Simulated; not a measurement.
A run. Input:

Input:
```yaml
crystal:
  lattice:
    - [3.4270008358, 0.0, 0.0]
    - [0.0, 3.4270008358, 0.0]
    - [0.0, 0.0, 6.0874395912]
  atoms:
    - { symbol: C, position: [0.8317804001, 0.3317804001, 0.3597618379] }
    - { symbol: C, position: [0.1682195999, 0.6682195999, 0.3597618379] }
    - { symbol: C, position: [0.1682195999, 0.3317804001, 0.8597618379] }
    - { symbol: C, position: [0.8317804001, 0.6682195999, 0.8597618379] }
    - { symbol: C, position: [0.6682195999, 0.8317804001, 0.6402381621] }
    - { symbol: C, position: [0.3317804001, 0.1682195999, 0.6402381621] }
    - { symbol: C, position: [0.3317804001, 0.8317804001, 0.1402381621] }
    - { symbol: C, position: [0.6682195999, 0.1682195999, 0.1402381621] }
    - { symbol: C, position: [0.0, 0.0, 0.5] }
    - { symbol: C, position: [0.5, 0.5, 0.0] }
    - { symbol: C, position: [0.5, 0.5, 0.5] }
    - { symbol: C, position: [0.0, 0.0, 0.0] }
kpoints:
  mp_grid: { grid: [8, 8, 5] }
  band_path:
    path:
      - [[0.0, 0.0, 0.0], [0.0, 0.5, 0.0], [0.5, 0.5, 0.0], [0.0, 0.0, 0.0], [0.0, 0.0, 0.5], [0.0, 0.5, 0.5], [0.5, 0.5, 0.5], [0.0, 0.0, 0.5]]  # Γ-X-M-Γ-Z-R-A-Z
      - [[0.0, 0.5, 0.0], [0.0, 0.5, 0.5]]  # X-R
      - [[0.5, 0.5, 0.0], [0.5, 0.5, 0.5]]  # M-A
      - [VBM, CBM]
    npoints: 12
basis: { xc_grid: 2 }
hamiltonian:
  xc: pbe
  pseudopotentials: { paw: { folder: ./paw }, kind: paw }
scf:
  n_extra_bands: 24
  convergence: { dr2_threshold: 0.0000000001 }
  occupations: { method: fixed }
checkpoint: { write: static.run }
output:
  forces: true
  stress: true
  eigenvalues: true
  cutoff_correction: 700 eV
  dos:
    e_range: [-15.0, 12.0]
    de: 0.05
    nscf_kmesh: { grid: [12, 12, 7] }
    projected: { site_lists: { cell: [C] } }
```

Output (shortened):

```
Pseudopotential: C, paw, valence charge 4
Functional definition: PBE
Crystal: 12 atoms, lattice volume = 71.493 Å³
Basis set: ecut = 420 eV, 1385 PW (Γ), exchange–correlation on 48×48×90 points (8 copies of the dense FFT grid, shifted against one another)
Bands: 48, of which v1, the nominal top of the filled ones, is band 24 counted from 1 (23 counted from 0)
Symmetry: 16 space group operations
Space group: P42/ncm (ITA 138), of the structure as read, at distance tolerance 4.2e-5 Å
k-points: 45 of 320
SCF iter   1: F=—  HF=-3012.072376 eV  |F-HF|=—  |Δ(HF+E_count)|=         —  Δρ=1.35e-1  dr2=9.98e0  ethr=3.10e-3  ⟨swp⟩=5.0  Hψ=7758  notcnv=0  defer=968
preconditioner: auto → none
SCF iter   2: F=—  HF=-3008.727562 eV  |F-HF|=—  |Δ(HF+E_count)|=    3.34e0  Δρ=5.32e-2  dr2=1.31e0  ethr=3.10e-3  ⟨swp⟩=2.0  Hψ=3793  notcnv=0  defer=859
SCF iter   3: F=—  HF=-3008.438473 eV  |F-HF|=—  |Δ(HF+E_count)|=   2.89e-1  Δρ=1.47e-2  dr2=1.37e-1  ethr=2.72e-3  ⟨swp⟩=2.4  Hψ=2404  notcnv=0  defer=961
SCF iter   4: F=—  HF=-3008.402580 eV  |F-HF|=—  |Δ(HF+E_count)|=   3.59e-2  Δρ=4.23e-3  dr2=4.52e-3  ethr=2.85e-4  ⟨swp⟩=2.0  Hψ=2403  notcnv=0  defer=989
SCF iter   5: F=—  HF=-3008.403810 eV  |F-HF|=—  |Δ(HF+E_count)|=   1.23e-3  Δρ=4.25e-4  dr2=6.78e-5  ethr=9.43e-6  ⟨swp⟩=2.4  Hψ=3162  notcnv=0  defer=989
SCF iter   6: F=—  HF=-3008.403961 eV  |F-HF|=—  |Δ(HF+E_count)|=   1.51e-4  Δρ=6.99e-5  dr2=1.02e-6  ethr=1.41e-7  ⟨swp⟩=2.0  Hψ=2329  notcnv=0  defer=852
SCF iter   7: F=—  HF=-3008.403966 eV  |F-HF|=—  |Δ(HF+E_count)|=   4.92e-6  Δρ=9.96e-6  dr2=3.33e-8  ethr=2.12e-9  ⟨swp⟩=2.0  Hψ=2625  notcnv=0  defer=816
SCF iter   8: F=—  HF=-3008.403966 eV  |F-HF|=—  |Δ(HF+E_count)|=   6.79e-8  Δρ=5.67e-7  dr2=1.21e-10  ethr=6.94e-11  ⟨swp⟩=2.0  Hψ=2424  notcnv=0  defer=816
SCF iter   9: F=-3008.403966 eV  HF=-3008.403966 eV  |F-HF|=0.00e0  |Δ(HF+E_count)|=  2.51e-10  Δρ=6.16e-8  dr2=2.26e-12  ethr=1.00e-12  ⟨swp⟩=12.0  Hψ=13270  notcnv=0
SCF 1 converged in 9 iterations: F = -3008.403966 eV  dr2 = 2.26e-12
NSCF: frozen V_eff on 40 k-points
NSCF: frozen V_eff on 40 k-points
NSCF: frozen V_eff on 40 k-points
NSCF: frozen V_eff on 40 k-points
NSCF: frozen V_eff on 6 k-points
NSCF: frozen V_eff on 17 k-points
NSCF: frozen V_eff on 22 k-points
NSCF: frozen V_eff on 7 k-points
NSCF: frozen V_eff on 16 k-points
NSCF: frozen V_eff on 16 k-points
NSCF: frozen V_eff on 11 k-points
NSCF: frozen V_eff on 11 k-points
NSCF: frozen V_eff on 124 k-points
NSCF: frozen V_eff on 112 k-points
SCF converged after 9 iterations
Free energy (F): -3008.403966 eV
Harris-Foulkes:  -3008.403966 eV  (|F-HF|=0.00e0)
Internal energy: -3008.403966 eV  (E = F + TS)
E sigma→0 (E₀):  -3008.403966 eV
Estimated correction to a cutoff of 700 eV: -0.024347 eV
Fermi energy:    11.312130 eV
--- Per-component energies (eV) ---
  E_band       = 176.527054
  E_kinetic    = 1071.069083
  E_local      = -765.179921  (includes V_loc(G=0)·N_el)
  E_nonlocal   = 276.492364
  E_hartree    = 195.129590
  E_xc         = -570.848332
  E_vxc        = -704.760955  (∫ρ·V_xc dr)
  E_paw        = -1198.791445  (= ΣΔE_a)
  E_vpaw       = -91.352919  (= ΣTr[D̂ρ^β])
  E_aug_tail   = 0.000237  (compensation charges beyond the density's cutoff)
  E_ewald      = -2016.275541
  E_smearing   =  0.000000  (= −TS)
  E_closure    =  0.000000  (closes the sum)
  Σ components = -3008.403966   (vs F -3008.403966, Δ=0.00e0)
  [band-id]    e_kinetic+e_local+e_nonlocal+2·e_hartree+e_vxc+e_vpaw+e_augmentation_tail = 176.527067   (vs E_band 176.527054, Δ=1.32e-5)
--- Forces (eV/Å), atoms counted from 1 ---
  atom   1  C     -0.00000177    -0.00000177    -0.00008544
  atom   2  C      0.00000177     0.00000177    -0.00008544
  atom   3  C      0.00000177    -0.00000177    -0.00008544
  atom   4  C     -0.00000177     0.00000177    -0.00008544
  atom   5  C      0.00000177    -0.00000177     0.00008544
  atom   6  C     -0.00000177     0.00000177     0.00008544
  atom   7  C     -0.00000177    -0.00000177     0.00008544
  atom   8  C      0.00000177     0.00000177     0.00008544
  atom   9  C      0.00000000     0.00000000     0.00000000
  atom  10  C      0.00000000     0.00000000     0.00000000
  atom  11  C      0.00000000     0.00000000     0.00000000
  atom  12  C      0.00000000     0.00000000     0.00000000
  max |Σ_I F_I| component: 9.89e-17 eV/Å
--- Stress (GPa, compression-positive) ---
        0.007048       0.000000       0.000000
        0.000000       0.007048       0.000000
        0.000000       0.000000      -0.000231
  P = ⅓ Tr σ = 0.0046 GPa (0.046 kbar)
--- Band table (eV; the first three rows and the last of 45) ---
  k-point 0: bands = ["-8.6372", "-6.4176", "-4.4456", "0.0609", "0.0609", "0.2128", "1.0842", "1.9814", "2.5098", "2.5098", "3.4989", "4.6668", "5.2197", "5.7471", "5.9512", "6.5057", "6.5057", "7.9580", "7.9580", "8.5620", "8.7811", "9.2117", "9.2117", …
  k-point 1: bands = ["-8.5178", "-6.8823", "-3.7702", "0.0788", "0.0788", "0.3196", "0.4602", "1.6766", "2.4469", "2.4469", "3.3851", "4.6303", "5.1322", "6.4170", "6.5986", "6.5986", "6.8162", "8.0370", "8.0370", "8.1914", "8.6144", "9.1115", "9.1115", …
  k-point 2: bands = ["-8.1641", "-7.5950", "-2.4433", "-0.9301", "0.1090", "0.1090", "0.6321", "1.1183", "2.3479", "2.3479", "3.5362", "3.9850", "6.1431", "6.7415", "6.7415", "7.2689", "7.2764", "7.9277", "8.2354", "8.2354", "8.5955", "8.8856", "8.8856", …
  k-point 44: bands = ["-4.0940", "-4.0940", "-3.3654", "-3.3654", "-2.8884", "-2.8884", "-1.8926", "-1.8926", "2.1847", "2.1847", "3.5750", "3.5750", "4.1349", "4.1349", "5.6095", "5.6095", "10.0009", "10.0009", "10.3684", "10.3684", "10.3985", "10.3985", …
```

Cost: about 60 core-seconds (a rough figure) on shared cores.

Space group P4_2/ncm. The start of the workflow was typed in or built on a structure type; neither database checked (COD, Materials Project) lists it. It is not the phase usual at ambient conditions (space group No. 194, 227). The PBE relaxation kept the symmetry of its start; its stability against distortions is not shown here.

Potentials: the earlier of the program's two PAW sets.

The program is a plane-wave DFT code.
